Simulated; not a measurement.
Harmonic vibrational thermodynamics of LaBi (rock salt, Fm-3m) at fixed volume, DFT-PBE with PAW potentials. The rows extrapolate the 0 K crystal and know nothing of melting or changes of phase.

| T (K) | F_vib (meV/atom) | S (J/K per mol of atoms) | C_V (J/K per mol of atoms) |
|---|---|---|---|
| 50 | 13.7 | 10.2 | 15.7 |
| 100 | 4.7 | 23.6 | 21.9 |
| 200 | ? | 39.7 | ? |
| 300 | -75.4 | 49.6 | 24.6 |
| 400 | ? | 56.7 | ? |
| 600 | -259.2 | 66.7 | 24.8 |
| 800 | -405.3 | 73.9 | 24.9 |
| 1000 | ? | ? | 24.9 |

**Question.** What belongs in the gaps?

**Answer.** 
- 400, C_V (J/K per mol of atoms): 24.7
- 400, F_vib (meV/atom): -130.6
- 1000, F_vib (meV/atom): -564.4
- 1000, S (J/K per mol of atoms): 79.4
- 200, F_vib (meV/atom): -28.9
- 200, C_V (J/K per mol of atoms): 24.1

The first step of the workflow began from a Materials Project structure, measured or hypothetical; the Crystallography Open Database files this formula in space group No. 225, but the cells were not matched. Whether it is the stable phase at ambient conditions was not checked. The PBE relaxation kept the symmetry of its start; phonons on a q-mesh show no instability. Scalar-relativistic: spin–orbit coupling is off unless named, which matters more the heavier the elements.

Potentials: the later of the program's two PAW sets.
